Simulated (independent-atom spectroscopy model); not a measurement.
# Ion backscattering of Li₄Mn₂V₃Sb₃O₁₆

Material: Li₄Mn₂V₃Sb₃O₁₆, density 4.576 g/cm³ (from a DFT-relaxed cell). Simulated ion backscattering from a thin film (Rutherford cross sections with L'Ecuyer screening, mean atomic weights, no energy loss or resonances); ideal resolution, and atoms about as light as the ion give no peak.

Conditions: 1 MeV ⁴He ions, scattering angle 170°.

| energy (keV) | assignment | relative intensity | kinematic factor | cross section (b/sr) |
| --- | --- | --- | --- | --- |
| 73 | Li | 0.21 | 0.0733 | 0.0213 |
| 362 | O | 11.8 | 0.3625 | 0.296 |
| 732 | V | 20.4 | 0.7316 | 2.73 |
| 748 | Mn | 16.1 | 0.7485 | 3.23 |
| 878 | Sb | 100.0 | 0.8776 | 13.4 |
